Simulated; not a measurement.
LiMg14SbO16: Quadrupolar parameters

The cell is a computed structure from the Materials Project (it need not be an observed phase), taken as it stands.

Space group Pmmm (No. 47); a = 4.3287, b = 8.6339, c = 8.6352 Å.

```
site  Wyckoff  site symmetry       x       y       z
  Li       1a            mmm  0.0000  0.0000  0.0000
 Mg2       1c            mmm  0.0000  0.0000  0.5000
 Mg3       1g            mmm  0.0000  0.5000  0.5000
 Mg4       2o            m2m  0.5000  0.7690  0.0000
 Mg6       2p            m2m  0.5000  0.7534  0.5000
 Mg8       2s            mm2  0.5000  0.0000  0.7550
 Mg9       2t            mm2  0.5000  0.5000  0.7388
Mg12       4u            m..  0.0000  0.7612  0.7474
  Sb       1e            mmm  0.0000  0.5000  0.0000
 O17       2q            mm2  0.0000  0.0000  0.7399
 O18       2r            mm2  0.0000  0.5000  0.7364
 O21       4v            m..  0.5000  0.7471  0.7515
 O25       1b            mmm  0.5000  0.0000  0.0000
 O26       1f            mmm  0.5000  0.5000  0.0000
 O27       1d            mmm  0.5000  0.0000  0.5000
 O28       1h            mmm  0.5000  0.5000  0.5000
 O29       2m            m2m  0.0000  0.7594  0.0000
 O31       2n            m2m  0.0000  0.7490  0.5000
```

One atom of each set is listed.

The numbers come from a DFT calculation (r2SCAN, plane waves and PAW, scalar-relativistic, 500 eV cutoff, Γ-centred 5×3×3 k-points, Fermi–Dirac smearing 0.02 eV).

V_zz is the principal component of the electric field gradient with the largest magnitude, η = (V_xx − V_yy)/V_zz and C_Q = eQV_zz/h.

Li-7: I = 3/2, Q = -40.10 mb; Mg-25: I = 5/2, Q = 199.4 mb; Sb-123: I = 7/2, Q = -692.0 mb; 17O: I = 5/2, Q = -25.58 mb. Quadrupole moments are those of Pyykkö's year-2017 table.

| site | atoms | first shell | V_xx, V_yy, V_zz (10²¹ V/m²) | η | C_Q (MHz) |
| --- | --- | --- | --- | --- | --- |
| Li | 1 | 6 O at 2.08–2.25 Å | -0.016, -0.059, 0.075 | 0.56 | -0.073 |
| Mg2 | 1 | 6 O at 2.07–2.17 Å | 0.60, 0.85, -1.45 | 0.17 | -7.01 |
| Mg3 | 1 | 6 O at 2.04–2.16 Å | 0.26, 0.74, -1.00 | 0.48 | -4.83 |
| Mg4 | 2 | 6 O at 1.99–2.32 Å | 0.070, 0.30, -0.37 | 0.62 | -1.79 |
| Mg6 | 2 | 6 O at 2.13–2.19 Å | -0.044, -0.14, 0.18 | 0.51 | 0.882 |
| Mg8 | 2 | 6 O at 2.12–2.20 Å | -0.16, -0.40, 0.56 | 0.44 | 2.69 |
| Mg9 | 2 | 6 O at 2.06–2.26 Å | 0.19, 0.39, -0.58 | 0.34 | -2.80 |
| Mg12 | 4 | 6 O at 2.06–2.26 Å | 0.077, 0.15, -0.23 | 0.34 | -1.12 |
| Sb | 1 | 6 O at 2.16–2.28 Å | -1.43, -9.30, 10.73 | 0.73 | -180 |
| O17 | 2 | 5 Mg at 2.06–2.17 Å, 1 Li at 2.25 Å | 0.52, 1.06, -1.58 | 0.34 | 0.977 |
| O18 | 2 | 5 Mg at 2.04–2.26 Å, 1 Sb at 2.28 Å | -0.56, -0.62, 1.18 | 0.05 | -0.730 |
| O21 | 4 | 6 Mg at 2.14–2.18 Å | -0.010, -0.077, 0.088 | 0.76 | -0.054 |
| O25 | 1 | 4 Mg at 1.99–2.12 Å, 2 Li at 2.16 Å | 0.22, 1.94, -2.16 | 0.79 | 1.34 |
| O26 | 1 | 2 Sb at 2.16 Å, 4 Mg at 2.26–2.32 Å | -1.45, -2.37, 3.82 | 0.24 | -2.36 |
| O27 | 1 | 6 Mg at 2.13–2.20 Å | 0.078, 0.60, -0.68 | 0.77 | 0.422 |
| O28 | 1 | 6 Mg at 2.06–2.19 Å | -0.20, -0.31, 0.51 | 0.23 | -0.315 |
| O29 | 2 | 1 Li at 2.08 Å, 4 Mg at 2.17–2.18 Å, 1 Sb at 2.24 Å | 0.22, 0.32, -0.54 | 0.19 | 0.335 |
| O31 | 2 | 6 Mg at 2.14–2.17 Å | -0.084, -0.49, 0.57 | 0.70 | -0.353 |

At Mg4 V_zz points along its shortest bond, to O (within 1°). At O17 V_zz points along its one bond to Li (within 1°). At O18 V_zz points along its shortest bond, to Mg (within 1°).

At this cell the r2SCAN pressure is -5 GPa, so with r2SCAN the cell would shrink if it were relaxed. The entry's cell may itself be off. Without spin–orbit coupling (the program notes it for Sb) the gradients can shift by some per cent, and by up to a factor of two, as the program warns. With these PAW files V_zz is typically within 2 to 3 % of all-electron values, but misses above 10 % occur on Li, Sb.

The run took 94 s of wall time (94 s of CPU time) and 1.5 GiB at its peak, on 1 thread of Intel Xeon Platinum 8488C (Sapphire Rapids) (x86_64; 48 cores open to the job, memory cap 2.5 GiB, no GPU), a shared host with a load of 0.6 a core.
